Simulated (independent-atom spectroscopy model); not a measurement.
Simulated ion backscattering from a thin film (Rutherford cross sections with L'Ecuyer screening, mean atomic weights, no energy loss or resonances); ideal resolution, and atoms about as light as the ion give no peak. Conditions: 2 MeV ⁴He ions, scattering angle 170°.

Problem. Which composition gives this spectrum?

| energy (keV) | relative intensity |
| --- | --- |
| 856 | 16.4 |
| 1660 | 100.0 |
| 1695 | 64.4 |
| 1726 | 80.6 |

In this model the signal per atom, relative to the largest, is 0.0339 for the peak at 856, 0.620 for the peak at 1660, 0.799 for the peak at 1695, 1.00 for the peak at 1726.

A. Rb₂Ag₃Mo₂F₇
B. Rb₂Ag₂Mo₃F₆
C. Rb₂AgMoF₆
D. Rb₂Ag₃MoF₈

Solution. C. Assignments: 856 F, 1660 Rb, 1695 Mo, 1726 Ag. Intensity over signal per atom gives F 16.4/0.0339 ≈ 480, Rb 100.0/0.620 ≈ 160, Mo 64.4/0.799 ≈ 81, Ag 80.6/1.00 ≈ 81, in the ratio 6 : 2 : 1 : 1.
